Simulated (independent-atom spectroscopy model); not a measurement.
CeNi₅: ion backscattering

Material: CeNi₅, density 8.744 g/cm³ (from a cell in the Crystallography Open Database). Calculated for a thin film: kinematic factor at the mean atomic weight, Rutherford cross section in the laboratory frame with L'Ecuyer screening, area = atoms × cross section. Energy loss, isotope splitting and nuclear resonances are left out, resolution is ideal, and atoms about as light as the ion give no peak.

Conditions: 2.3 MeV ⁴He ions, scattering angle 120°.

```tsv
energy (keV)	assignment	relative intensity	kinematic factor	cross section (b/sr)
1874	Ni	100.0	0.8147	1.35
2111	Ce	85.7	0.9178	5.80
```
